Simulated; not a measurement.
This cell of K₃AuO (anti-perovskite) is off equilibrium:

```
CELL_PARAMETERS angstrom
      5.40721     0.00000     0.00000
      0.00000     5.40721     0.00000
      0.00000     0.00000     4.97463
ATOMIC_POSITIONS crystal
  K  0.00000 0.50000 0.50000
  K  0.50000 0.00000 0.50000
  K  0.50000 0.50000 0.00000
  Au 0.00000 0.00000 0.00000
  O  0.50000 0.50000 0.50000
```

Computed with r2SCAN (plane waves to 500 eV, PAW, scalar-relativistic). k mesh 7×7×7 (Γ-centred), Fermi-Dirac smearing 0.05 eV. E stands for the smeared free energy. Compression counts positive. K3AuO is run without spin polarisation and with no Hubbard U. K3AuO was relaxed with its symmetry unable to fall. Spin-orbit coupling is left out, though Au is heavy.

Problem. Give the stress tensor in GPa and the pressure.

Solution. 
```
  -1.31     0.00     0.00
   0.00    -1.31     0.00
   0.00     0.00     2.16
```
The pressure, a third of the trace, is -0.15 GPa.

Problem. It is the relaxed cell deformed to V/V₀ = 1.020, (c/a)/(c/a)₀ = 0.920, c along z, fractional positions held. What is its energy relative to the relaxed cell?

Solution. 17.5 meV/atom.

(A scan under strain: stresses follow from slopes of the energy per volume, elastic moduli from its curvatures.)
